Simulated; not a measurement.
# TlBr (Pm-3m), two-dimensional strain map

Computed with an electronic-structure code, DFT r2SCAN, scalar-relativistic, plane waves, PAW. Cutoff 500 eV, Γ-centred 8×8×8 k-points, Gaussian smearing of 0.05 eV. Spin–orbit coupling is left out, which matters for the heavy elements here. No spin polarisation. Energies are free energies at this smearing, counted from the undisturbed cell; pressure is positive in compression.

Reference structure (as given, not relaxed at this level; it stands at 0.5 GPa):

```
Tl Br
1.0
     3.97000    0.00000    0.00000
     0.00000    3.97000    0.00000
     0.00000    0.00000    3.97000
Tl Br
1 1
Direct
  0.00000 0.00000 0.00000
  0.50000 0.50000 0.50000
```

The cell is strained by p along both x and y and by q along z, fractional coordinates fixed. Points are written (p, q).

Energy above the undisturbed cell in meV/atom (a dash: not computed):

```csv
p \ q,-0.080,0.000,0.080
-0.080,235.4,113.4,74.1
0.000,40.8,0.0,16.9
0.080,55.2,48.2,–
```

Pressure in GPa:

| p \ q | -0.080 | 0.000 | 0.080 |
| --- | --- | --- | --- |
| -0.080 | 13.1 | 7.3 | 3.4 |
| 0.000 | 3.3 | 0.5 | -1.2 |
| 0.080 | -1.0 | -2.3 | – |

Gap on the k-mesh in eV:

```csv
p \ q,-0.080,0.000,0.080
-0.080,1.06,1.31,1.26
0.000,1.64,2.28,2.15
0.080,1.65,2.29,–
```

Time and hardware: 8 of the runs behind this (r2SCAN single point; inputs of 2 atoms) needed 2.2 to 4.9 s of wall time each (median 4 s), on one thread (processor not recorded). The program was a development build.
